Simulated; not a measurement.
MnCuSe4 in space group P2_1/c (No. 14; Mn on 2a, Cu on 2d, Se on 4e, Se on 4e), DFT-r²SCAN with PAW potentials, all energies at zero smearing, with the estimated change up to a 700 eV cutoff added, with one set of potentials and settings (totals compare only within such a set). Cell of 12 atoms (2 Mn, 2 Cu, 8 Se): -64900.019 eV.

```json
[
 {"element": "Mn", "reference phase": "Cmcm, 4 atoms in the cell, spin-polarised", "E (eV/atom)": "-3904.0010"},
 {"element": "Cu", "reference phase": "Fm-3m, 1 atoms in the cell", "E (eV/atom)": "-6631.2396"},
 {"element": "Se", "reference phase": "P3_121, 3 atoms in the cell", "E (eV/atom)": "-5478.1269"}
]
```

Formation energy per atom, worked out: (-64900.019 − 2×(-3904.0010) − 2×(-6631.2396) − 8×(-5478.1269))/12 = -0.377 eV/atom (-36 kJ per mol of atoms), at 0 K, without zero-point energy or fitted corrections.

The first step of the workflow began from a Materials Project structure, measured or hypothetical; the Crystallography Open Database copy checked does not list it. With Mn and Cu taken as one species the cell has the higher symmetry Pa-3, so it may be an ordered model of a mixed-site phase. Whether it is the stable phase at ambient conditions was not checked. Symmetry was held in the r²SCAN relaxation; its stability against distortions is not shown here. The final state is ferromagnetic, chosen from 2 collinear starts compared on coarse meshes (ties went to the first, and starts can fall back to one state), not a proven ground state. Other orbital occupations within this spin state were not tried. No Hubbard U is applied. The references are the lowest solids computed at this level, not always the standard phases. The manganese reference at this level is an antiferromagnetic Cmcm phase, not α-Mn (plain r²SCAN puts it about 0.13 eV/atom below the α-Mn state found).

Potentials: the later of the program's two PAW sets.
